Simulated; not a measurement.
A starting guess for SiRu:

```xyz
8
Lattice="4.6987 0.0000 0.0000 0.0000 4.6987 0.0000 0.0000 0.0000 4.6987" Properties=species:S:1:pos:R:3 pbc="T T T"
Ru     0.6415     0.6415     0.6415
Ru     2.9908     1.7079     4.0573
Ru     4.0573     2.9908     1.7079
Ru     1.7079     4.0573     2.9908
Si     3.9582     3.9582     3.9582
Si     1.6088     3.0899     0.7405
Si     0.7405     1.6088     3.0899
Si     3.0899     0.7405     1.6088
```

Question: What pressure and largest force component does LDA in a plane-wave PAW code find here?

Answer: -8.0 GPa and 0.28 eV/Å.

Question: Cell and atoms are relaxed under the start's symmetry. What changes?

Answer: The volume shrinks by 2.2 % and the energy changes by -18 meV/atom; space group P2_13. Structure at the end of this first relaxation, on a coarse k-mesh:
```xyz
8
Lattice="4.6639 0.0000 0.0000 0.0000 4.6639 0.0000 0.0000 0.0000 4.6639" Properties=species:S:1:pos:R:3 pbc="T T T"
Ru     0.6097     0.6097     0.6097
Ru     2.9417     1.7222     4.0541
Ru     4.0541     2.9417     1.7222
Ru     1.7222     4.0541     2.9417
Si     3.9085     3.9085     3.9085
Si     1.5766     3.0873     0.7553
Si     0.7553     1.5766     3.0873
Si     3.0873     0.7553     1.5766
```

Symmetry was held in the LDA relaxation. The run is not spin-polarised.

Potentials: the later of the program's two PAW sets.
